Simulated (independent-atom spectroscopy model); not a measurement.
# CrAgO₂: microprobe k-ratios

Material: CrAgO₂, density 6.692 g/cm³ (from a cell in the Crystallography Open Database). k-ratios are calculated against notional pure-element standards by Monte Carlo with 8000 tracks; absorption is included, secondary fluorescence is not, and H to Be give no line. Absorption of lines under 1 keV comes from tables that are poor there, so their k-ratios are uncertain by tens of per cent; lines near an edge of the matrix are ill-defined too.

Beam 25 keV at normal incidence, take-off angle 40°.

```tsv
line	mass share (%)	k-ratio	k / mass fraction	escaping fraction	mean depth (nm)
Cr Kα	27.1	0.233	0.86	0.82	550
Ag Lα	56.2	0.537	0.96	0.77	600
O Kα	16.7	0.0299	0.18	0.06	670
```

Run: 1.2 s of CPU time on 1 thread of Intel(R) Xeon(R) Processor @ 2.60GHz (shared host), peak memory 0.87 GiB. The time includes the standards where they had not yet been cached.
